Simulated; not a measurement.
MoPt (L1₀ or tetragonal B2), relaxed with PBE (plane waves, PAW): a = b = 2.730 Å, c = 4.134 Å, α = β = γ = 90.00°.

```
Quantity              Result
--------------------  ------
ΔH_f (eV/atom)         -0.26
B₀ by P(V) fit (GPa)     271
```

Q: The same phase is relaxed and computed with PBEsol in the same code. What are the cell and these values now?

A: a = b = 2.700 Å, c = 4.090 Å, α = β = γ = 90.00°.

* **ΔH_f (eV/atom)**: -0.29
* **B₀ by P(V) fit (GPa)**: 301

Typed or built starts, not in the databases checked: MoPt, L1₀ or tetragonal B2. All cells were relaxed under the symmetry of their starts (and spin orders); stability against distortions was not tested throughout. Rows with no word on spin ran without spin polarisation. Spin–orbit coupling is left out wherever it is not named.

Potentials: the earlier of the program's two PAW sets. The files were generated under PBE; for other functionals the program regenerates the frozen cores, and for LDA and PBEsol the local potential too.

The program is a plane-wave DFT code.

Formation energies count from the lowest solids of the elements computed at the same level, not from gases.
